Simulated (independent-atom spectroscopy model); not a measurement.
Simulated survey. Each area is atoms × Dirac-Hartree-Slater cross section × dipole angular factor (unpolarised light) × TPP-2M mean free path, with flat transmission and tabulated elemental binding energies, so there are no chemical shifts. The TPP-2M gap parameter is set to 0, which shortens the paths if the solid is an insulator. At this photon energy non-dipole terms are ignored and TPP-2M is extrapolated. Listed are full shells bound by more than 14 eV, with kinetic energy above 150 eV and area above 1 % of the strongest (a doublet is listed only if both partners pass the cuts on binding and kinetic energy, and then whole if its stronger partner passes 1 %); Auger lines and the 2s levels of N, O and F are left out, and shallow levels are bands in real solids. Conditions: photon energy 2984.3 eV, 60° between source and analyser; density 9.032 g/cm³.

**Question.** Every element of the compound shows at least one peak. Which elements are present, and in what ratio?

| binding energy (eV) | relative intensity |
| --- | --- |
| 18.1 | 7.0 |
| 20.7 | 5.2 |
| 31.4 | 4.4 |
| 33.6 | 3.5 |
| 36.8 | 2.2 |
| 45.3 | 1.2 |
| 75.6 | 1.1 |
| 83.3 | 7.6 |
| 106.4 | 3.6 |
| 136.9 | 22.9 |
| 141.7 | 18.3 |
| 147.0 | 3.3 |
| 243.5 | 18.0 |
| 255.9 | 12.9 |
| 412.2 | 53.5 |
| 423.6 | 13.5 |
| 434.3 | 38.1 |
| 490.4 | 6.4 |
| 532.0 | 20.1 |
| 594.1 | 5.1 |
| 643.5 | 33.4 |
| 761.9 | 14.1 |
| 891.8 | 10.9 |
| 1303.0 | 11.4 |
| 1809.0 | 60.6 |
| 1872.0 | 41.3 |
| 2281.0 | 20.3 |
| 2484.0 | 100.0 |
| 2575.0 | 6.0 |
| 2586.0 | 60.4 |
| 2820.0 | 2.6 |

In this model the signal per atom, relative to the largest, is 0.825 for the peak at 2484.0, 1.00 for the peak at 1809.0, 0.0551 for the peak at 532.0, 0.189 for the peak at 1303.0.

**Answer.** MgPb₂WO₆. Assignments: 18.1 Pb 5d5/2, 20.7 Pb 5d3/2, 31.4 W 4f7/2, 33.6 W 4f5/2, 36.8 W 5p3/2, 45.3 W 5p1/2, 75.6 W 5s, 83.3 Pb 5p3/2, 106.4 Pb 5p1/2, 136.9 Pb 4f7/2, 141.7 Pb 4f5/2, 147.0 Pb 5s, 243.5 W 4d5/2, 255.9 W 4d3/2, 412.2 Pb 4d5/2, 423.6 W 4p3/2, 434.3 Pb 4d3/2, 490.4 W 4p1/2, 532.0 O 1s, 594.1 W 4s, 643.5 Pb 4p3/2, 761.9 Pb 4p1/2, 891.8 Pb 4s, 1303.0 Mg 1s, 1809.0 W 3d5/2, 1872.0 W 3d3/2, 2281.0 W 3p3/2, 2484.0 Pb 3d5/2, 2575.0 W 3p1/2, 2586.0 Pb 3d3/2, 2820.0 W 3s. Intensity over signal per atom gives Pb 100.0/0.825 ≈ 120, W 60.6/1.00 ≈ 61, O 20.1/0.0551 ≈ 360, Mg 11.4/0.189 ≈ 61, in the ratio 2 : 1 : 6 : 1.
